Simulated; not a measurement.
**W started on an In site in bixbyite In2O3, 80 atoms, charge −1**

Method: DFT, PBEsol, PAW, plane waves.

Command:

```sh
dft run in.yaml --threads 4 --pin off --max-ram 42750MiB --runs-dir r --events-out ev --progress --plain --backend cuda --devices 0, --max-vram 37GiB
```

The input less its lattice and atoms:

```yaml
crystal:
  symmetry: { detect: false }
kpoints:
  mp_grid: { grid: [1, 1, 1], shift: [0.25, 0.25, 0.25] }
hamiltonian:
  xc: pbesol
total_charge: -1
scf:
  occupations: { method: fermi_dirac, width: 0.01 }
relax:
  f_tol: 0.03
  max_steps: 80
  escape_saddle: false
  adjacent_minimum: "off"
output:
  forces: true
  eigenvalues: true
  populations: true
  charged_corrections: { epsilon: 9 }
  write_density: true
  write_potential: true
  elf: true
  volumetric_format: npy
```

Start:

```xyz
80
Lattice="10.1614 0.0000 0.0000 0.0000 10.1614 0.0000 0.0000 0.0000 10.1614" Properties=species:S:1:pos:R:3 pbc="T T T"
In    2.5422    2.5515    2.5747
In    4.7536    0.0149    2.5357
In    0.3621    0.0081    7.5618
In    2.5407    4.7584   10.1113
In    7.6433    0.3313    0.0677
In    0.0134    2.5113    4.7476
In    0.0069    7.5985    0.3603
In    0.3319    5.1163    2.5259
In    2.5340    0.3538    5.0402
In    5.0532    2.5383    0.3396
In    7.6459    5.4481   10.1402
In    2.4780    9.8262    0.0207
In    5.0251    2.5353    5.4013
In    5.4479   10.1397    7.6202
In    9.8289    0.0169    2.5468
In    7.6260    2.5211    2.5488
In    7.5804    4.7460    5.0686
In    2.5771    5.4146    5.0954
In   10.1603    7.6422    5.4769
In   10.1570    2.5555    9.8116
In    2.5700    7.6075    2.5661
In    5.0713    7.6190    4.6827
In    2.5372    2.5512    7.6130
In    4.7267    5.0754    7.6361
In    7.6244    7.6277    7.6656
In    2.5752    7.6302    7.6061
In    7.6333    7.6510    2.5434
In    7.6132    2.5448    7.6714
In    9.8321    5.1326    7.6646
In    7.5939    9.7928    5.1077
In    5.0316    7.6558    9.8153
O     3.9772    1.6015    3.9168
O     6.2260    3.5077    3.8827
O     1.0875    1.5483    6.2841
O     3.8892    3.9572    1.5933
O     3.8803    6.2494    3.5011
O     6.2796    1.1134    1.5220
O     1.5819    3.9328    3.9607
O     3.5343    3.8706    6.2441
O     1.5713    6.2807    1.1318
O     1.1251    3.5249    1.1721
O     1.2077    1.1311    3.5216
O     3.5019    1.2067    1.0905
O     6.1693    6.6643    1.1955
O     3.9702    8.6182    1.2315
O     8.5936    8.9706    1.0974
O     6.6467    3.9014    1.1178
O     9.0327    1.1282    8.5695
O     6.6582    1.1956    6.1548
O     8.6009    1.2361    3.9231
O     3.8948    1.1270    6.6371
O     9.0678    3.5096    6.2386
O     9.0599    1.5811    1.2060
O     8.9439    3.9601    3.4894
O     8.9875    6.1913    1.5679
O     1.0862    8.5682    8.9896
O     1.1648    6.1893    6.6411
O     1.1745    3.9539    8.5874
O     1.1396    6.6201    3.8885
O     6.2810    9.0120    3.4944
O     1.1792    9.0397    1.5605
O     3.5203    8.9731    3.9280
O     1.5605    8.9720    6.2099
O     3.5328    6.2489    9.0245
O     3.9999    3.5167    8.9633
O     6.1746    1.5776    8.9561
O     1.5927    1.1524    9.0466
O     9.0381    6.6623    8.9853
O     8.9498    9.0654    6.6287
O     6.6331    8.9535    9.0406
O     6.2051    8.5823    6.3159
O     3.9714    6.6512    6.2865
O     9.0150    8.5731    3.8546
O     6.2905    6.1612    8.6235
O     6.3080    3.9869    6.6624
O     3.8819    9.0094    8.6098
O     8.5791    6.2635    6.2249
O     6.6544    6.2858    3.9649
O     8.6099    3.8866    9.0304
W     5.4109    5.0867    2.5344
```

Steps:

```tsv
step	energy less the first (eV)	largest force component (eV/Å)
start	0.000	1.902
1	-2.184	0.688
2	-2.490	0.508
3	-2.530	0.121
4	-2.536	0.047
5	-2.537	0.037
6	-2.538	0.016
```

End:

```
In O W
1.0
    10.16144    0.00000    0.00000
     0.00000   10.16144    0.00000
     0.00000    0.00000   10.16144
In O W
31 48 1
Cartesian
  2.5356 2.5297 2.5618
  4.7637 0.0022 2.5400
  0.3472 0.0012 7.6212
  2.5210 4.7651 10.1390
  7.6393 0.3381 10.1461
  0.0038 2.5338 4.7555
  0.0015 7.6311 0.3279
  0.3391 5.0842 2.5417
  2.5498 0.3352 5.0886
  5.0920 2.5151 0.3280
  7.6397 5.3965 10.1589
  2.5480 9.8335 10.1571
  5.0612 2.5502 5.4263
  5.4210 0.0021 7.6201
  9.8332 10.1608 2.5421
  7.6438 2.5228 2.5329
  7.6456 4.7724 5.0845
  2.5269 5.4063 5.0973
  0.0173 7.6281 5.4206
  0.0159 2.5379 9.8224
  2.5388 7.6394 2.5229
  5.0931 7.6447 4.7489
  2.5391 2.5374 7.6341
  4.7512 5.0837 7.6235
  7.6305 7.6320 7.6394
  2.5410 7.6297 7.6096
  7.6397 7.6333 2.5486
  7.6311 2.5341 7.6007
  9.8194 5.0831 7.6213
  7.6371 9.8245 5.0931
  5.0642 7.6219 9.8236
  3.9887 1.5711 3.8839
  6.0421 3.6796 3.7344
  1.1211 1.5661 6.2898
  3.9657 4.0720 1.6743
  3.9704 6.1097 3.3978
  6.2981 1.1229 1.5511
  1.5614 3.8792 3.9623
  3.5095 3.8792 6.2174
  1.5608 6.2880 1.1164
  1.1722 3.5231 1.2013
  1.2120 1.1055 3.5272
  3.5190 1.2373 1.1309
  6.0682 6.5007 1.3499
  3.9800 8.6014 1.2002
  8.5931 8.9554 1.1116
  6.5571 3.9690 1.2134
  8.9667 1.1161 8.5857
  6.6369 1.2209 6.1669
  8.6005 1.2039 3.9719
  3.8792 1.1210 6.6559
  9.0493 3.5266 6.2875
  9.0707 1.5703 1.1982
  8.9358 3.9721 3.5241
  8.9362 6.1957 1.5593
  1.1182 8.5984 8.9552
  1.1946 6.1995 6.6471
  1.1914 3.9649 8.5927
  1.1703 6.6489 3.8770
  6.2986 9.0331 3.5234
  1.2076 9.0553 1.5564
  3.5247 8.9401 3.9576
  1.5755 8.9619 6.1921
  3.5112 6.2891 9.0249
  3.9601 3.5348 9.0121
  6.2103 1.5744 8.9416
  1.5742 1.2053 9.0535
  9.0492 6.6367 8.9594
  8.9670 9.0489 6.6524
  6.6410 8.9494 9.0654
  6.2085 8.5939 6.2949
  3.9649 6.6330 6.2348
  9.0648 8.5855 3.8802
  6.2836 6.1942 8.6539
  6.2824 3.9769 6.5846
  3.8783 9.0517 8.5880
  8.5816 6.3104 6.1836
  6.5739 6.1995 3.8711
  8.5777 3.8569 9.0644
  5.3996 5.0763 2.5363
```

The calculation finished and met its thresholds.

Time: 14 s of wall time on one NVIDIA H100 with 4 processor threads, on a host shared with other runs; peak host memory 1.5 GiB.

(1) How much energy did the relaxation gain, and which atom moved most?

The run had no spin, and a state with a moment may lie lower. The one k point has no symmetry partners, which can distort the end along one axis.

Answers

(1) 2.54 eV in 6 steps, from a start with small random displacements; atom 33 (O) moved 0.29 Å, the median atom 0.05 Å (drift of the whole cell removed).
